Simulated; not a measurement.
Co:
```
Co
1.0
    2.47268     0.00000     0.00000
   -1.23634     2.14141     0.00000
    0.00000     0.00000     8.07332
Co
4
Direct
  0.00000   0.00000   0.00000
  0.00000   0.00000   0.50000
  0.33333   0.66667   0.25000
  0.66667   0.33333   0.75000
```
The run started spin-polarised and ended ferromagnetic.

Relaxed with r²SCAN. Special points in fractions of this cell's reciprocal vectors: Γ (0.000, 0.000, 0.000); M (0.500, 0.000, 0.000); K (0.333, 0.333, 0.000); A (0.000, 0.000, 0.500); L (0.500, 0.000, 0.500); H (0.333, 0.333, 0.500).

### Question
List the band energies nearest the Fermi level at these points for r²SCAN in a plane-wave PAW code.

### Answer
In eV from the Fermi level; about four levels below and three above (degenerate sets whole), none deeper than 8.9 eV; … stands for higher levels left out; points with the same levels are listed once.

| k | below | above |
|---|---|---|
| Γ ↑ | -2.04 -2.04 -1.64 -1.64 -0.59 | 6.00 14.95 … |
| M ↑ | -1.38 -1.31 -1.30 -0.09 | 1.08 2.05 2.77 |
| K ↑ | -1.79 -1.66 -1.66 -1.65 | 4.56 4.56 5.15 |
| A ↑ | -1.82 -1.82 -1.82 -1.82 | 9.18 9.18 … |
| L ↑ | -1.53 -1.53 -1.36 -1.36 | 0.78 0.78 2.47 2.47 |
| H ↑ | -1.72 -1.72 -1.55 -1.55 | 4.63 4.63 5.32 5.32 |
| Γ ↓ | -0.90 -0.90 -0.85 -0.85 | 0.44 0.44 0.68 0.68 |
| M ↓ | -1.08 -0.87 -0.10 -0.04 | 0.16 0.99 1.35 |
| K ↓ | -2.14 -2.14 -1.43 -0.11 -0.11 | 0.82 0.82 0.83 0.83 |
| A ↓ | -0.98 -0.98 -0.98 -0.98 | 0.59 0.59 0.59 0.59 |
| L ↓ | -0.77 -0.77 -0.46 -0.46 | 1.01 1.01 1.43 1.43 |
| H ↓ | -1.73 -1.73 -0.09 -0.09 | 0.48 0.48 1.10 1.10 |

Space group P6_3/mmc (dhcp (α-La type)). The first step of the workflow began from a Materials Project structure, measured or hypothetical. Its sites differ from those of the usual phase in this space group: another stacking or structure type. Symmetry was held in the r²SCAN relaxation; whether a distortion lowers the energy is not shown. Magnetic state: ferromagnetic, chosen from 3 collinear starts compared on coarse meshes (ties went to the first, and starts can fall back to one state), not a proven ground state. Other orbital occupations within this spin state were not tried. For itinerant 3d metals, meta-GGAs of the SCAN family and hybrids are commonly reported to give too large moments.

Potentials: the later of the program's two PAW sets.
